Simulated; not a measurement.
Forces come from PBEsol in a PAW code: a Langevin thermostat at fixed volume, 1000 K, steps of 1 fs. Computed, non-magnetic; the trajectory is short and the cell small, so nothing here is a converged average. The structure comes from a prototype and may be hypothetical.

```yaml
crystal:
  lattice:
    - [5.4164807906, 0.0, 0.0]
    - [-2.7082403953, 4.6908099638, 0.0]
    - [0.0, 0.0, 6.4591768406]
  atoms:
    - { symbol: Na, position: [0.3333333333, 0.6666666667, -0.0625512453] }
    - { symbol: Na, position: [0.6666666667, 0.3333333333, 0.4374487547] }
    - { symbol: I, position: [0.3333333333, 0.6666666667, 0.4375512453] }
    - { symbol: I, position: [0.6666666667, 0.3333333333, 0.9375512453] }
kpoints:
  mp_grid: { grid: [6, 6, 2] }
hamiltonian:
  xc: pbesol
scf:
  occupations: { method: fermi_dirac, width: 0.086 }
md:
  ensemble: nvt_langevin
  temperature: 1000
  timestep: 1.0
  n_steps: 40
  initial_velocities: maxwell_boltzmann
  seed: 2364
```

Run as `dft run input.yaml --threads 4 --pin off --max-ram 3686MiB --backend cpu --events-out ev --progress --plain --runs-dir out`.

Question: What wall time did it need on 4 threads of Arm Neoverse N1, with other jobs on the host, load about 0.9 per core, and what peak of host memory did it reach?

Answer: About 2.7 min, with a peak of 0.6 GiB.

```
step  t (fs)  T (K)  free energy F from step 0 (meV/atom)  kinetic energy (meV/atom)  largest force (eV/Å)
   0       0    750                                   0.0                       96.9                  0.00
   1       1    822                                   0.0                      106.2                  0.01
   2       2    801                                   0.1                      103.5                  0.03
   3       3    821                                   0.3                      106.2                  0.05
   4       4    857                                   0.5                      110.8                  0.06
   5       5    915                                   0.8                      118.3                  0.08
   6       6    937                                   1.2                      121.1                  0.09
   7       7   1058                                   1.7                      136.7                  0.11
   8       8   1007                                   2.3                      130.1                  0.13
   9       9   1010                                   2.9                      130.6                  0.14
  10      10   1028                                   3.6                      132.8                  0.16
  11      11    856                                   4.4                      110.6                  0.17
  12      12    869                                   5.2                      112.3                  0.19
  13      13    704                                   6.0                       91.0                  0.20
  14      14    736                                   6.9                       95.2                  0.22
  15      15    706                                   7.7                       91.3                  0.23
  16      16    701                                   8.6                       90.6                  0.25
  17      17    709                                   9.4                       91.7                  0.26
  18      18    727                                  10.4                       93.9                  0.27
  19      19    788                                  11.4                      101.9                  0.29
  20      20    779                                  12.6                      100.8                  0.30
  21      21    801                                  13.7                      103.6                  0.32
  22      22    867                                  14.8                      112.1                  0.33
  23      23    915                                  16.0                      118.2                  0.34
  24      24   1011                                  17.2                      130.7                  0.35
  25      25   1123                                  18.4                      145.2                  0.36
  26      26   1072                                  19.8                      138.5                  0.37
  27      27   1011                                  21.2                      130.6                  0.38
  28      28    995                                  22.7                      128.6                  0.39
  29      29    993                                  24.2                      128.4                  0.40
  30      30    948                                  25.7                      122.5                  0.41
  31      31   1025                                  27.3                      132.4                  0.42
  32      32    990                                  28.9                      128.0                  0.43
  33      33   1094                                  30.5                      141.4                  0.43
  34      34   1006                                  32.1                      130.0                  0.44
  35      35    945                                  33.6                      122.2                  0.44
  36      36   1115                                  35.1                      144.1                  0.45
  37      37   1254                                  36.6                      162.1                  0.45
  38      38   1240                                  38.2                      160.2                  0.45
  39      39   1171                                  39.7                      151.3                  0.45
  40      40   1126                                  41.2                      145.6                  0.45
```

The temperature starts at 750 K, is lowest at step 16 (701 K, 16 fs) and ends at 1126 K. The first value is 3/4 of the setting, since velocities are drawn without the motion of the centre of mass and T is counted over all atoms. By the last step the atoms have moved 0.31 Å in the root mean square, the drift of the whole cell taken out, 0.48 Å at most.

Positions (Å) and forces (eV/Å) at step 40:
```
Na   0.352   3.334  -0.726    -0.148  -0.293   0.308
Na   2.634   1.461   3.080    -0.063   0.149  -0.257
I   -0.171   3.145   2.815     0.138  -0.146  -0.215
I    2.786   1.526   6.101     0.073   0.290   0.164
```
